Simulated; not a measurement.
Here is the system:

Li$_{3}$N:
```cif
data_Li3N
_chemical_formula_sum 'Li3 N1'
_space_group_name_H-M_alt 'P 1'
_space_group_IT_number 1
_cell_length_a 3.59485
_cell_length_b 3.59485
_cell_length_c 3.83999
_cell_angle_alpha 90.000
_cell_angle_beta 90.000
_cell_angle_gamma 120.000
loop_
_space_group_symop_operation_xyz
  'x, y, z'
loop_
_atom_site_label
_atom_site_type_symbol
_atom_site_fract_x
_atom_site_fract_y
_atom_site_fract_z
_atom_site_occupancy
Li1 Li 0.00000 0.00000 0.50000 1
Li2 Li 0.33333 0.66667 0.00000 1
Li3 Li 0.66667 0.33333 0.00000 1
N1 N 0.00000 0.00000 0.00000 1
```

This is the HSE06-relaxed structure.

Question: All from the unnamed program at the HSE06 level (PAW), unless another level is named. Estimate the smallest direct gap on the standard path.

Answer: 2.27 eV.

Question: Predict the band gap.

Answer: 2.04 eV (indirect).

Question: Predict the conduction-band minimum.

Answer: at Γ.

Question: Next, the valence-band maximum?

Answer: at A.

Space group P6/mmm. The HSE06 relaxation kept the symmetry of its start. The hybrid was solved on a coarse mesh, the path and, where they were found, the r²SCAN edge points; its band edges are the extreme levels among these.

Potentials: the later of the program's two PAW sets.
